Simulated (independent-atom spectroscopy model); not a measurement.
Simulated ion backscattering from a thin film (Rutherford cross sections with L'Ecuyer screening, mean atomic weights, no energy loss or resonances); ideal resolution, and atoms about as light as the ion give no peak. Conditions: 1.5 MeV ⁴He ions, scattering angle 170°.

Task: Which composition gives this spectrum?

| energy (keV) | relative intensity |
| --- | --- |
| 849 | 16.2 |
| 1144 | 100.0 |
| 1176 | 38.3 |

In this model the signal per atom, relative to the largest, is 0.212 for the peak at 849, 0.870 for the peak at 1144, 1.00 for the peak at 1176.

A. ZnSiNi₂
B. Zn₃SiNi₂
C. ZnSi₂Ni₃
D. Zn₂Si₂Ni

Result: C. Assignments: 849 Si, 1144 Ni, 1176 Zn. Intensity over signal per atom gives Si 16.2/0.212 ≈ 77, Ni 100.0/0.870 ≈ 110, Zn 38.3/1.00 ≈ 38, in the ratio 2 : 3 : 1.
